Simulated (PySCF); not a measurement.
A molecule has these computed properties:

```
Quantity                                                                                                 Value
--------------------------------------------------------------------------------------------------  ----------
mean static polarisability (M06-2X/def2-TZVPD, PySCF; gas phase, geometry B3LYP-D3(BJ)/def2-TZVPD)  29.4 bohr³
mean static polarisability (r2SCAN/def2-TZVPD, PySCF; gas phase, geometry B3LYP-D3(BJ)/def2-TZVPD)  31.4 bohr³
dipole moment (M06-2X/def2-TZVPD, PySCF; gas phase, geometry B3LYP-D3(BJ)/def2-TZVPD)                   2.86 D
highest occupied level (r2SCAN/def2-TZVPD, PySCF; gas phase, geometry B3LYP-D3(BJ)/def2-TZVPD)        -8.10 eV
orbital gap (r2SCAN/def2-TZVPD, PySCF; gas phase, geometry B3LYP-D3(BJ)/def2-TZVPD)                    6.58 eV
highest occupied level (M06-2X/def2-TZVPD, PySCF; gas phase, geometry B3LYP-D3(BJ)/def2-TZVPD)       -10.48 eV
orbital gap (M06-2X/def2-TZVPD, PySCF; gas phase, geometry B3LYP-D3(BJ)/def2-TZVPD)                   10.10 eV
dipole moment (r2SCAN/def2-TZVPD, PySCF; gas phase, geometry B3LYP-D3(BJ)/def2-TZVPD)                   2.71 D
```

**Question.** Identify it.
(A) CH3Cd (SMILES [CH3][Cd], multiplicity 2)
(B) CdCl (SMILES [Cl][Cd], multiplicity 2)
(C) CdI (SMILES [Cd][I], multiplicity 2)
(D) HCdF (SMILES [F][CdH])

**Answer.** D, HCdF (SMILES [F][CdH]). The others differ: CdI (SMILES [Cd][I], multiplicity 2) has mean static polarisability 84.9 bohr³ (M06-2X/def2-TZVPD, PySCF; gas phase, geometry B3LYP-D3(BJ)/def2-TZVP) and dipole moment 3.38 D (M06-2X/def2-TZVPD, PySCF; gas phase, geometry B3LYP-D3(BJ)/def2-TZVP); CdCl (SMILES [Cl][Cd], multiplicity 2) has mean static polarisability 54.7 bohr³ (r2SCAN/def2-TZVPD, PySCF; gas phase, geometry r2SCAN-D4/def2-TZVPD) and dipole moment 3.47 D (r2SCAN/def2-TZVPD, PySCF; gas phase, geometry r2SCAN-D4/def2-TZVPD); CH3Cd (SMILES [CH3][Cd], multiplicity 2) has dipole moment 0.09 D (M06-2X/def2-TZVPD, PySCF; gas phase, geometry B3LYP-D3(BJ)/def2-TZVP) and mean static polarisability 67.9 bohr³ (M06-2X/def2-TZVPD, PySCF; gas phase, geometry B3LYP-D3(BJ)/def2-TZVP).
